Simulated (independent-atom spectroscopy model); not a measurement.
# X-ray reflectivity of Co / MgO / IrO₂ / Si

Calculated: specular X-ray reflectivity by Parratt recursion with Névot-Croce roughness and Henke factors; no beam divergence or background; θ is the grazing angle of incidence, not 2θ. Photon energy 17479.3 eV; layers from the top.

```
layer  density (g/cm³)  thickness (nm)  roughness of its top (nm)
   Co              7.9            24.1                       0.47
  MgO              3.4            23.2                       0.22
 IrO₂            10.16            9.54                       0.88
   Si             2.33       substrate                        0.1
```

| θ (°) | log₁₀ R |
| --- | --- |
| 0.06 | -0.01 |
| 0.07 | -0.01 |
| 0.08 | -0.02 |
| 0.09 | -0.02 |
| 0.1 | -0.02 |
| 0.11 | -0.02 |
| 0.12 | -0.03 |
| 0.13 | -0.03 |
| 0.14 | -0.04 |
| 0.15 | -0.05 |
| 0.16 | -0.06 |
| 0.17 | -0.12 |
| 0.18 | -0.13 |
| 0.19 | -0.36 |
| 0.2 | -0.91 |
| 0.21 | -0.57 |
| 0.22 | -1.59 |
| 0.23 | -0.66 |
| 0.24 | -1.12 |
| 0.25 | -1.77 |
| 0.26 | -1.21 |
| 0.27 | -1.54 |
| 0.28 | -1.49 |
| 0.29 | -1.65 |
| 0.3 | -2.38 |
| 0.31 | -2.02 |
| 0.32 | -2.78 |
| 0.33 | -2.03 |
| 0.34 | -1.47 |
| 0.35 | -1.62 |
| 0.36 | -2.90 |
| 0.37 | -2.26 |
| 0.38 | -2.05 |
| 0.39 | -2.98 |
| 0.4 | -2.27 |
| 0.41 | -1.90 |
| 0.42 | -2.19 |
| 0.43 | -3.06 |
| 0.44 | -2.59 |
| 0.45 | -2.73 |

The reflectivity stays below one half from 0.19° on. Away from its ends the grid shows 9 minima deeper than 0.02 in log₁₀ R, and log₁₀ R is -2.7 at 0.45°. Above the critical angle this step would barely resolve the fastest fringes.
